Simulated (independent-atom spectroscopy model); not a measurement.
X-ray reflectivity of CeO₂ / Al₂O₃

Simulated: specular X-ray reflectivity by Parratt recursion with Névot-Croce roughness and Henke factors; no beam divergence or background; θ is the grazing angle of incidence, not 2θ. Photon energy 8047.8 eV; layers from the top.

| layer | density (g/cm³) | thickness (nm) | roughness of its top (nm) |
| --- | --- | --- | --- |
| CeO₂ | 6.9 | 26 | 0.13 |
| Al₂O₃ | 3.95 | substrate | 0.95 |

```
θ (°)  log₁₀ R
 0.09    -0.03
 0.13    -0.05
 0.17    -0.07
 0.21    -0.09
 0.25    -0.12
 0.29    -0.18
 0.33    -0.29
 0.37    -0.66
 0.41    -1.01
 0.45    -1.21
 0.49    -1.65
 0.53    -1.64
 0.57    -1.76
 0.61    -2.13
 0.65    -2.18
 0.69    -2.13
 0.73    -2.35
 0.77    -2.62
 0.81    -2.56
 0.85    -2.56
 0.89    -2.78
 0.93    -2.96
 0.97    -2.89
 1.01    -2.91
 1.05    -3.09
 1.09    -3.23
 1.13    -3.19
 1.17    -3.21
 1.21    -3.35
 1.25    -3.46
 1.29    -3.45
 1.33    -3.46
 1.37    -3.57
 1.41    -3.67
 1.45    -3.67
 1.49    -3.69
 1.53    -3.77
 1.57    -3.85
 1.61    -3.87
 1.65    -3.89
 1.69    -3.95
 1.73    -4.02
 1.77    -4.05
 1.81    -4.07
 1.85    -4.12
 1.89    -4.18
 1.93    -4.21
 1.97    -4.24
 2.01    -4.28
 2.05    -4.32
```

The reflectivity stays below one half from 0.37° on. Away from its ends the grid shows 4 minima deeper than 0.02 in log₁₀ R, and log₁₀ R is -4.3 at 2.05°.
